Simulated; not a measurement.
Here is the system:

TlBr:
```
TlBr
1.0
    3.99124     0.00000     0.00000
    0.00000     3.99124     0.00000
    0.00000     0.00000     3.99124
Tl Br
1 1
Direct
  0.00000   0.00000   0.00000
  0.50000   0.50000   0.50000
```

This is the r²SCAN+D4-relaxed structure.

**Question.** All from r²SCAN+D4 in a plane-wave PAW code, unless another level is named. Give the vibrational entropy at 300 K.

**Answer.** 63.0 J/(K·mol of atoms).

**Question.** Give the highest zone-centre frequency (without LO–TO term).

**Answer.** 35 cm⁻¹.

**Question.** Give the zero-point energy.

**Answer.** 9.6 meV/atom.

Space group Pm-3m (CsCl type). The r²SCAN+D4 relaxation kept the symmetry of its start; phonons on a q-mesh show no instability. Spin–orbit coupling is left out wherever it is not named.

Potentials: the later of the program's two PAW sets.
